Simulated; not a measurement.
SiO$_{2}$:
Space group Pbcn (No. 60); a = 4.072 Å, b = 5.030 Å, c = 4.483 Å, α = 90.00°, β = 90.00°, γ = 90.00°

| atom | site | symmetry | x | y | z |
|---|---|---|---|---|---|
| Si | 4c | .2. | 0.0000 | 0.1518 | 0.2500 |
| O | 8d | 1 | 0.2688 | 0.3821 | 0.0804 |

Relaxed at zero pressure with r²SCAN (plane waves, PAW).

Problem. The volume is lowered by 9 % and shape and atoms relax at that volume. What pressure results, and how do the axes share the change?

Solution. 37.7 GPa; a -3.5 %, b -3.0 %, c -2.8 %; the energy rises by 75 meV/atom.

Problem. Give the new structure.

Solution. 
Space group Pbcn (No. 60); a = 3.9304 Å, b = 4.8777 Å, c = 4.3584 Å, α = 90.00°, β = 90.00°, γ = 90.00°

```csv
atom,site,symmetry,x,y,z
Si,4c,.2.,0.0000,0.1517,0.2500
O,8d,1,0.2645,0.3838,0.0808
```

The phase is kept; no other phase was compared at this pressure.

The structure, from a Materials Project entry, is that of seifertite, the α-PbO₂-type high-pressure form of silica with six-coordinate silicon. The stable phase at ambient conditions is α-quartz (space group No. 152 or 154, by handedness). The r²SCAN relaxation kept the symmetry of its start; of distortions, only those at the zone centre were tested.

Potentials: the later of the program's two PAW sets.
